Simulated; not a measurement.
TbSb:
```cif
data_SbTb
_chemical_formula_sum 'Tb1 Sb1'
_space_group_name_H-M_alt 'P 1'
_space_group_IT_number 1
_cell_length_a 4.41157
_cell_length_b 4.41157
_cell_length_c 4.41157
_cell_angle_alpha 60.000
_cell_angle_beta 60.000
_cell_angle_gamma 60.000
loop_
_space_group_symop_operation_xyz
  'x, y, z'
loop_
_atom_site_label
_atom_site_type_symbol
_atom_site_fract_x
_atom_site_fract_y
_atom_site_fract_z
_atom_site_occupancy
Tb1 Tb 0.50000 0.50000 0.50000 1
Sb1 Sb 0.00000 0.00000 0.00000 1
```
Starting moments (μB, in the order of the atoms Tb Sb): 6.0 -0.1.

Relaxed with r²SCAN.

Q: Tabulate the valence density and the electron localisation function along the shortest Tb–Sb contact (3.12 Å), r²SCAN (plane waves, PAW).

A: 

```
distance from Tb (Å)  density (e/Å³)   ELF
--------------------  --------------  ----
0.31                           14.34  0.38
0.47                            8.12  0.73
0.62                            4.17  0.82
0.78                            2.05  0.79
0.94                            0.99  0.65
1.09                            0.49  0.38
1.25                            0.28  0.20
1.40                            0.22  0.22
1.56                            0.23  0.43
1.72                            0.27  0.62
1.87                            0.34  0.62
2.03                            0.47  0.49
2.18                            0.70  0.39
2.34                            1.23  0.29
2.50                            2.76  0.14
2.65                            6.52  0.03
2.81                           13.02  0.00
```

The density is the valence pseudo-density with augmentation charge, so density and ELF within about 1 Å of a nucleus are not all-electron values.

Space group Fm-3m (rock salt). The workflow started from an entry of the Crystallography Open Database (COD). Its standing as an ambient phase is unchecked. Symmetry was held in the r²SCAN relaxation; whether a distortion lowers the energy is not shown. Magnetic state: ferromagnetic, the only order run, not a proven ground state. The cell computed holds one magnetic atom, so no antiferromagnetic order was within reach. Caveat: open 4f shells can settle in a state that is not the lowest. Other orbital occupations within this spin state were not tried. No Hubbard U is applied. Scalar-relativistic: spin–orbit coupling is off unless named, which matters more the heavier the elements.

Potentials: the later of the program's two PAW sets.
